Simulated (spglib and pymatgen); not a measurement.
Sr(AlH)$_{2}$ in P-3m1

Space group P-3m1 (No. 164); a = b = 4.5395 Å, c = 4.7089 Å, α = β = 90.00°, γ = 120.00°

| atom | site | symmetry | x | y | z |
|---|---|---|---|---|---|
| Sr | 1a | -3m. | 0.0000 | 0.0000 | 0.0000 |
| Al | 2d | 3m. | 0.6667 | 0.3333 | 0.4607 |
| H | 2d | 3m. | 0.6667 | 0.3333 | 0.0970 |

Question: Expand the sites to the full conventional cell.

Answer: 5 atoms, in fractional coordinates:

```tsv
atom	x	y	z
Sr	0.0000	0.0000	0.0000
Al	0.3333	0.6667	0.5393
Al	0.6667	0.3333	0.4607
H	0.3333	0.6667	0.9030
H	0.6667	0.3333	0.0970
```

Coordinates from mp-644229 of the Materials Project (computed, not measured). By spglib and pymatgen, symprec 0.01 Å.
